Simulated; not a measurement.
Cr:
```
Cr
1.0
    2.86579     0.00000     0.00000
    0.00000     2.86579     0.00000
    0.00000     0.00000     2.86579
Cr
2
Cartesian
  0.00000   0.00000   0.00000
  1.43289   1.43289   1.43289
```
The run started spin-polarised and ended antiferromagnetic.

Relaxed with PBE. Special points in fractions of this cell's reciprocal vectors: Γ (0.000, 0.000, 0.000); X (0.000, 0.500, 0.000); M (0.500, 0.500, 0.000); R (0.500, 0.500, 0.500).

Q: List the band energies nearest the Fermi level at these points for plane-wave PAW PBE.

A: In eV from the Fermi level; about four levels below and three above (degenerate sets whole), none deeper than 8.9 eV; points with the same levels are listed once.

```tsv
k	below	above
Γ ↑	-4.16 -4.16 -0.86 -0.86 -0.86	1.27 1.27 2.63 2.63 2.63
X ↑	-2.01 -1.30 -0.77 -0.77	0.21 0.21 0.25
M ↑	-4.37 -4.24 -2.35 -2.35	1.08 1.08 1.14
R ↑	-2.54 -2.54 -2.54 -1.87 -1.87 -1.87	1.21 1.21 2.08 2.08
```

Space group Im-3m (bcc (W type)). Symmetry was held in the PBE relaxation, as lowered by the spin order. The final state is antiferromagnetic, chosen from 4 collinear starts compared on coarse meshes (ties went to the first, and starts can fall back to one state), not a proven ground state. Textbook magnetic order: a spin-density-wave antiferromagnet. Point labels and valley counts follow the cell and symmetry of the run, lower than the named group.

Potentials: the later of the program's two PAW sets.
